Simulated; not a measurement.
According to PBEsol (plane waves, PAW), Ba2HfO4 in the tetragonal phase (I4/mmm; Ba on 4e, Hf on 2a, O on 4c, O on 4e) relaxes to a = 4.147 Å, c = 13.334 Å. Hf has 6 nearest neighbours from 2.07 Å (octahedral). Its formation energy from the elements is -3.18 eV/atom, with no fitted shifts.

The Kohn–Sham gap is 3.36 eV (indirect). The screened hybrid HSE06 puts the gap at 4.88 eV. Gap from PBEsol with spin–orbit coupling: 3.35 eV. The electron mass is 0.47, 0.47, 0.71 mₑ (principal values).

An equation-of-state fit gives a bulk modulus of 119 GPa. The relaxed-ion elastic constants in GPa are C11 = 245, C12 = 57.7, C13 = 70.0, C33 = 206, C44 = 45.0, C66 = 63.8. The elastic constants imply a Debye temperature near 375 K. Perturbation theory gives ε∞ = 4.43 (xx = yy), 4.56 (zz). Born charges are Ba +2.71, Hf +5.48, O -2.79 to -2.67 e.

The workflow started from a Materials Project entry (that database holds measured and hypothetical structures alike); the Crystallography Open Database copy checked does not list it. Whether it is the stable phase at ambient conditions was not checked. The cell was relaxed with PBEsol under the symmetry of its start; whether a distortion lowers the energy is not shown. The run is not spin-polarised. The references are the lowest solids computed at this level, not always the standard phases (solids in place of the gases). Spin–orbit coupling is left out wherever it is not named.

Potentials: the later of the program's two PAW sets.
